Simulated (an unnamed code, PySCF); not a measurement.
What different calculations give for C2H3I (SMILES C=CI)

```
quantity                             value                                                                       level  conditions
--------------------------  --------------  --------------------------------------------------------------------------  ----------
dipole moment                       1.34 D                                                 CAM-B3LYP/def2-TZVPD, PySCF         [1]
dipole moment                       1.25 D                                                       PBE/def2-TZVPD, PySCF         [1]
highest occupied level            -8.35 eV                                                 CAM-B3LYP/def2-TZVPD, PySCF         [1]
highest occupied level            -6.06 eV                                                       PBE/def2-TZVPD, PySCF         [1]
mean static polarisability      61.4 bohr³                                                 CAM-B3LYP/def2-TZVPD, PySCF         [1]
mean static polarisability      63.8 bohr³                                                       PBE/def2-TZVPD, PySCF         [1]
orbital gap                        8.44 eV                                                 CAM-B3LYP/def2-TZVPD, PySCF         [1]
orbital gap                        4.33 eV                                                       PBE/def2-TZVPD, PySCF         [1]
atomisation energy          517.6 kcal/mol  CCSD(T)/CBS(def2-TZVPP,def2-QZVPP) + [CCSDT(Q) - CCSD(T)]/def2-SVP, unnamed        [2]
```

[1] gas phase, geometry B3LYP-D3(BJ)/def2-TZVP. [2] electronic, to ground-state atoms. No spin-orbit coupling.

Read each number with its level of theory.

The unnamed code is an electronic-structure program.
